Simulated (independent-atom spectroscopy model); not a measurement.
Neutron scattering length density of La₂MnVO₆

Material: La₂MnVO₆, density 6.188 g/cm³ (from a DFT-relaxed cell). Calculated from tabulated bound coherent scattering lengths (real part) and cross sections, with absorption scaled as 1/v; nuclear scattering only.

Wavelength 2.5 Å.

```
Scattering length density                                : 3.66 × 10⁻⁶ Å⁻²
Critical q                                               : 0.0136 Å⁻¹
Absorption coefficient                                   : 0.392 cm⁻¹
Incoherent coefficient                                   : 0.0601 cm⁻¹
N × coherent cross section (no crystal structure)        : 0.344 cm⁻¹
1/e length, absorption and incoherent                    : 22.1 mm
X-ray scattering length density at Cu Kα (rₑNΣf₁, Henke) : 45.4 × 10⁻⁶ Å⁻²
```
